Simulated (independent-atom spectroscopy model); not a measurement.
# Li₅SbO₅: X-ray fluorescence

Material: Li₅SbO₅, density 3.702 g/cm³ (from a cell in the Crystallography Open Database). Calculated with the Sherman equation for a thick sample under monochromatic light: primary fluorescence only, ideal detector. Only a fixed set of main lines is modelled (Kα, Kβ; from Sc Lℓ, Lη, Lα, Lβ1-4,6,15, Lγ1-3; from Gd Mα and Mβ, which are rough), and Siegbahn partners within 80 eV are merged at their weighted mean. Lines under 1 keV or 0.3 % are left out.

Conditions: 30 keV photons, incidence 45°, take-off 45° from the surface.

```
energy (keV)  assignment  relative intensity  depth (μm)
       3.188       Sb Lℓ                 2.7         5.4
       3.437       Sb Lη                 1.3         6.5
       3.604    Sb Lα1,2               100.0         7.4
       3.844      Sb Lβ1                59.6         8.7
       3.915    Sb Lβ3,4                66.4         9.1
       3.980      Sb Lβ6                 1.0         9.5
       4.101   Sb Lβ2,15                17.5          10
       4.349      Sb Lγ1                 3.9         4.4
       4.600    Sb Lγ2,3                 5.6         3.8
```

The depth is the 1/e sampling depth of each line in this geometry.

No peak is listed for Li, O: its lines are not excited, lie outside the range or fall under the cut.
